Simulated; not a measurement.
**From a trial cell to the properties of AcSb in the zincblende structure**

The computed numbers are results of PBE, scalar-relativistic (no spin polarisation) in a plane-wave PAW code at 600 eV, Γ-centred 8×8×8 mesh, 0.05 eV Gaussian smearing. The datasets are the program's generated set soft_2.

The cell came from substitution into a structure type; whether the compound takes it is for experiment to say.

The start:

```xyz
2
Lattice="0.0000 3.7754 3.7754 3.7754 0.0000 3.7754 3.7754 3.7754 0.0000" Properties=species:S:1:pos:R:3 pbc="T T T"
Ac    0.0000    0.0000    0.0000
Sb    1.8877    1.8877    1.8877
```

The runs in order:

```
run  level  k-mesh        kind  V (Å³/atom)  P (GPa)  E − E(final) (meV/atom)  gap on the mesh (eV)
  1    PBE   8×8×8  fixed cell        53.82     -0.3                      0.4                  1.37
  2    PBE   8×8×8  fixed cell        53.60     -0.2                      0.1                  1.37
  3    PBE   8×8×8  fixed cell        53.31      0.0                      0.0                  1.36
```

The final structure (symmetry read at 0.01 Å). Symmetry: F-43m, No. 216, cubic system. Conventional cell: a = 7.527 Å, b = 7.527 Å, c = 7.527 Å, α = 90.00°, β = 90.00°, γ = 90.00°. Around Ac (site symmetry -43m) lie 4 Sb at 3.26 Å. Sb (site symmetry -43m) is surrounded by 4 Ac at 3.26 Å. (Shells end 15 % past the nearest neighbour.)

At the final geometry the gap, band path included, is 1.36 eV. The equation of state gives B0 = 30 GPa and B0′ = 4.0. The elastic tensor is positive definite (smallest eigenvalue 2.3 GPa). Against the elements' standard states, run alike and uncorrected, the formation energy is -0.73 eV/atom. The runs in the table took roughly 0.9 core-minutes.

**Reading the result.**

Formal charges Ac³⁺, Sb³⁻ balance and leave closed shells on every ion, so a band insulator is expected, and the gap is 1.36 eV.

Semilocal functionals underestimate band gaps, commonly by a third or more. Spin–orbit coupling, which matters for such heavy elements, is left out.
